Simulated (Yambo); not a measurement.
## Cs₂Se: lowest vertical excitons

```xyz
3
Lattice="2.9305 1.6919 4.7753 -2.9305 1.6919 4.7753 0.0000 -3.3838 4.7753" Properties=species:S:1:pos:R:3 pbc="T T T"
Se     0.0000     0.0000     0.0000
Cs     0.0000     0.0000    10.7398
Cs     0.0000     0.0000     3.5860
```

Cell and atoms were relaxed with PBEsol from Materials Project entry mp-1011695, within its symmetry.

BSE in Yambo on PBE (Quantum ESPRESSO, PseudoDojo norm-conserving, 86 Ry, no spin-orbit coupling) bands: 4×4×4 mesh, 3 valence and 15 conduction bands, static screening with 73 bands and a 4 Ry block, scissor 1.27 eV, Tamm-Dancoff; field along x.

```
state  energy (eV)  states within 2 meV  relative strength   class    main transitions
-----  -----------  -------------------  -----------------  ------  ------------------
1             3.22                    3             < 0.01    dark  several band pairs
2             3.26                    1             < 0.01    dark      VB → CB (96 %)
3             3.26                    2               1.00  strong  several band pairs
4             3.34                    3             < 0.01    weak  several band pairs
5             3.54                    2             < 0.01    dark      VB → CB (77 %)
6             3.56                    1             < 0.01    dark      VB → CB (65 %)
7             3.60                    3             < 0.01    dark      VB → CB (62 %)
8             3.66                    3             < 0.01    dark  several band pairs
```

These are vertical excitations (zero momentum); the indirect quasiparticle gap, about 3.13 eV, is smaller than the direct one (3.80 eV on the GW mesh). The direct quasiparticle gap on this mesh is 3.82 eV; counted from there, state 1 is bound by 0.60 eV. Convergence with the mesh was not shown.

Spin singlets only. Strengths are relative to the strongest of the lowest states of this run; strong means a line over 3 % of the spectrum's maximum, dark under 0.03 %. Absolute energies carry the error of the G0W0 scissor, whose convergence isn't established; the long-wavelength screening was taken along (1,1,1) although the crystal is anisotropic.

Spin-orbit splittings are left out.

Bands and orbitals come from the standard potentials; the scissor and the G0W0 gaps come from a run at the same geometry on the stringent ones, which hold whole semicore shells in the valence.

The structure is a Materials Project entry; no match was found in the copy of COD used, and its stability was not checked.
